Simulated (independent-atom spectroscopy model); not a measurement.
Simulated ion backscattering from a thin film (Rutherford cross sections with L'Ecuyer screening, mean atomic weights, no energy loss or resonances); ideal resolution, and atoms about as light as the ion give no peak. Conditions: 2 MeV ⁴He ions, scattering angle 120°.

Task: Which composition gives this spectrum?

| energy (keV) | relative intensity |
| --- | --- |
| 927 | 9.3 |
| 1555 | 22.4 |
| 1664 | 13.9 |
| 1834 | 100.0 |

In this model the signal per atom, relative to the largest, is 0.0185 for the peak at 927, 0.149 for the peak at 1555, 0.278 for the peak at 1664, 1.00 for the peak at 1834.

A. La₂TiZnO₆
B. La₂Ti₂ZnO₈
C. La₂Ti₂ZnO₁₀
D. La₂Ti₃ZnO₁₀

Result: D. Assignments: 927 O, 1555 Ti, 1664 Zn, 1834 La. Intensity over signal per atom gives O 9.3/0.0185 ≈ 500, Ti 22.4/0.149 ≈ 150, Zn 13.9/0.278 ≈ 50, La 100.0/1.00 ≈ 100, in the ratio 10 : 3 : 1 : 2.
